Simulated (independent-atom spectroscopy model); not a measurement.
X-ray reflectivity of GaP / Si

Calculated: specular X-ray reflectivity by Parratt recursion with Névot-Croce roughness and Henke factors; no beam divergence or background; θ is the grazing angle of incidence, not 2θ. Photon energy 8047.8 eV; layers from the top.

```
layer  density (g/cm³)  thickness (nm)  roughness of its top (nm)
  GaP             3.74            18.4                       0.96
   Si             2.33       substrate                       0.25
```

(θ (°), log₁₀ R): (0.100, -0.01), (0.150, -0.02), (0.200, -0.03), (0.250, -0.16), (0.300, -0.67), (0.350, -1.78), (0.400, -1.73), (0.450, -1.81), (0.500, -2.31), (0.550, -2.99), (0.600, -2.74), (0.650, -2.70), (0.700, -3.02), (0.750, -3.79), (0.800, -3.76), (0.850, -3.44), (0.900, -3.55), (0.950, -4.09), (1.000, -5.21), (1.050, -4.29), (1.100, -4.10), (1.150, -4.34), (1.200, -5.19), (1.250, -5.56), (1.300, -4.77), (1.350, -4.71), (1.400, -5.05), (1.450, -5.90), (1.500, -5.56), (1.550, -5.21), (1.600, -5.26), (1.650, -5.60), (1.700, -5.94), (1.750, -5.74), (1.800, -5.62), (1.850, -5.72), (1.900, -5.95), (1.950, -6.05), (2.000, -5.98), (2.050, -5.97), (2.100, -6.07), (2.150, -6.20), (2.200, -6.24), (2.250, -6.24), (2.300, -6.28), (2.350, -6.36), (2.400, -6.43), (2.450, -6.47), (2.500, -6.50), (2.550, -6.55)

The reflectivity stays below one half from 0.3° on. Away from its ends the grid shows 8 minima deeper than 0.02 in log₁₀ R, and log₁₀ R is -6.5 at 2.55°.
